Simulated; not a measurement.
ScSi:
```xyz
4
Lattice="1.9758 -4.9107 0.0000 1.9758 4.9107 0.0000 0.0000 0.0000 3.6359" Properties=species:S:1:pos:R:3 pbc="T T T"
Sc     1.9758     3.5450     2.7269
Sc     1.9758    -3.5450     0.9090
Si     1.9758     0.8013     2.7269
Si     1.9758    -0.8013     0.9090
```

Relaxed with PBEsol. Special points in fractions of this cell's reciprocal vectors: Γ (0.000, 0.000, 0.000); Y (-0.500, 0.500, 0.000); C0 (-0.290, 0.710, 0.000); Σ0 (0.290, 0.290, 0.000); Z (0.000, 0.000, 0.500); A0 (0.290, 0.290, 0.500); E0 (-0.290, 0.710, 0.500); T (-0.500, 0.500, 0.500); S (0.000, 0.500, 0.000); R (0.000, 0.500, 0.500).

Task: List the band energies nearest the Fermi level at these points for the unnamed program at the PBEsol level (PAW).

Result: In eV from the Fermi level; about four levels below and three above (degenerate sets whole), none deeper than 8.9 eV; points with the same levels are listed once.

| k | below | above |
|---|---|---|
| Γ | -3.22 -2.17 -1.48 -1.17 | 0.07 0.74 1.46 |
| Y | -1.75 -1.67 -1.01 -0.51 | 1.22 1.36 1.80 |
| C0 | -4.98 -2.14 -2.01 -1.86 | 0.48 0.71 1.33 |
| Z | -1.79 -1.79 -1.18 -1.18 | 2.83 2.83 3.18 3.18 |
| A0 | -2.60 -2.60 -0.28 -0.28 | 2.06 2.06 3.29 3.29 |
| T | -1.39 -1.39 -0.05 -0.05 | 1.47 1.47 2.33 2.33 |
| S | -4.46 -3.13 -2.13 -1.60 | 0.31 0.79 1.47 |
| R | -2.55 -2.55 -0.61 -0.61 | 2.50 2.50 3.26 3.26 |

Space group Cmcm. The workflow started from a Materials Project entry (that database holds measured and hypothetical structures alike); the Crystallography Open Database copy checked does not list it. Whether it is the stable phase at ambient conditions was not checked. The PBEsol relaxation kept the symmetry of its start; whether a distortion lowers the energy is not shown. No spin polarisation was allowed.

Potentials: the earlier of the program's two PAW sets. The files were generated under PBE; for other functionals the program regenerates the frozen cores, and for LDA and PBEsol the local potential too.
